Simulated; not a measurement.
La₂O₃ (bixbyite, Ia-3), r²SCAN (plane waves, PAW), all energies at zero smearing, with the estimated change up to a 700 eV cutoff added, with one set of potentials and settings (totals compare only within such a set). Cell of 40 atoms (16 La, 24 O): -113968.885 eV.

| element | reference phase | E (eV/atom) |
|---|---|---|
| La | P6_3/mmc, 4 atoms in the cell | -6264.8722 |
| O | C2/m, 4 atoms in the cell, spin-polarised | -566.0346 |

Formation energy per atom, worked out: (-113968.885 − 16×(-6264.8722) − 24×(-566.0346))/40 = -3.652 eV/atom (-352 kJ per mol of atoms), at 0 K, without zero-point energy or fitted corrections.

The first step of the workflow began from a Materials Project structure, measured or hypothetical; the Crystallography Open Database files this formula in space group No. 206, but the cells were not matched. It is not the phase usual at ambient conditions (space group No. 164). The r²SCAN relaxation kept the symmetry of its start; whether a distortion lowers the energy is not shown. The references are the lowest solids computed at this level, not always the standard phases (solids in place of the gases). Spin–orbit coupling is left out wherever it is not named.

Potentials: the earlier of the program's two PAW sets. The files were generated under PBE; for other functionals the program regenerates the frozen cores, and for LDA and PBEsol the local potential too.
